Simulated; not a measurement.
TlF in the rocksalt structure, relaxed with r2SCAN in a PAW code. It is cubic, Fm-3m (No. 225); conventional cell a = 5.566 Å, 21.55 Å³ an atom. Tl is surrounded by 6 F at 2.78 Å; F is surrounded by 6 Tl at 2.78 Å.

The axes x, y and z are those of this cell:
```
CELL_PARAMETERS angstrom
0.00000 2.78297 2.78297
2.78297 0.00000 2.78297
2.78297 2.78297 0.00000
ATOMIC_POSITIONS crystal
Tl 0.00000 0.00000 0.00000
F 0.50000 0.50000 0.50000
```

Unstrained: The PBE gap is direct at L: 2.037 eV. The r2SCAN gap is direct at L: 2.377 eV. The HSE06 gap is direct at L: 2.982 eV. Meshes: PBE 8×8×8, r2SCAN 8×8×8, HSE06 6×6×6. Strains are changes of length per length, and xy shears are angles. After each strain the atoms were relaxed again with r2SCAN within the symmetry that the strain leaves, so tilts or polar shifts that break it weren't tested; points keep the names that they have in the unstrained zone. No spin polarisation and no zero-point or thermal motion; the cell was built from a prototype and may be hypothetical.

Q: Estimate what xy shear, engineering strain (angle) -0.32 % does to the gap.

A: PBE: the gap goes from 2.037 to 2.033 eV (-0.004 eV). r2SCAN: the gap goes from 2.377 to 2.372 eV (-0.005 eV). HSE06: the gap goes from 2.982 to 2.976 eV (-0.006 eV). The r2SCAN energy rises by 0.0 meV an atom.

Q: Apply uniaxial +4.12 % along x, other directions held. How far does the gap move, against the unstrained cell?

A: PBE: the gap goes from 2.037 to 2.163 eV (+0.126 eV). r2SCAN: the gap goes from 2.377 to 2.502 eV (+0.125 eV). HSE06: the gap goes from 2.982 to 3.136 eV (+0.154 eV). The r2SCAN energy rises by 6.4 meV an atom.

Q: Apply biaxial -5.31 % in x and y, z held. How far does the gap move, against the unstrained cell?

A: PBE: the gap goes from 2.037 to 1.602 eV (-0.435 eV). r2SCAN: the gap goes from 2.377 to 1.939 eV (-0.438 eV). HSE06: the gap goes from 2.982 to 2.461 eV (-0.521 eV). The r2SCAN energy rises by 44.9 meV an atom.

Spin-orbit coupling is left out; in compounds of Pb, Bi, Tl or Hg it can lower a gap by up to about 1 eV, split its edges or invert the bands.

The meshes of the hybrids are coarse, so their gaps aren't converged to the digits shown.

Wall time of the runs with 2 atoms in the input: PBE single point (4 runs), 0.54 to 1.1 s each; r2SCAN single point (4 runs), 1.2 to 2.4 s each; HSE06 single point (4 runs), 18 to 31 s each. They ran on 4 threads of Arm Neoverse V1 (where recorded). This isn't a like-for-like benchmark. Some hosts were shared with other jobs. The program was a development build.
